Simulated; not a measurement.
A relaxed structure of ZrRu. Level of theory: PBEsol (plane waves to 420 eV, PAW, scalar-relativistic).

```xyz
2
Lattice="3.2319 0.0000 0.0000 0.0000 3.2319 0.0000 0.0000 0.0000 3.2319" Properties=species:S:1:pos:R:3 pbc="T T T"
Ru     1.6160     1.6160     1.6160
Zr     0.0000     0.0000     0.0000
```

Problem. Find the space group and the Wyckoff positions (tolerance 0.01 Å).

Solution. Space group Pm-3m (No. 221); a = b = c = 3.2319 Å, α = β = γ = 90.00°

```
atom  site  symmetry       x       y       z
----  ----  --------  ------  ------  ------
Ru      1b      m-3m  0.5000  0.5000  0.5000
Zr      1a      m-3m  0.0000  0.0000  0.0000
```

This is the CsCl type.

Problem. Give the shortest distances between elements (the closest pairs, up to four, under 3.6 Å).

Solution. Ru–Zr 2.80 Å; Ru–Ru 3.23 Å; Zr–Zr 3.23 Å.

Volume per atom: 16.88 Å³
Band gap: zero (metallic)
Density of states at the Fermi level: about 0.33 states/eV/atom (0.05 eV Fermi–Dirac broadening, 14×14×14 k-mesh)

No spin polarisation in the result.

The run could not lose the symmetry of its start.
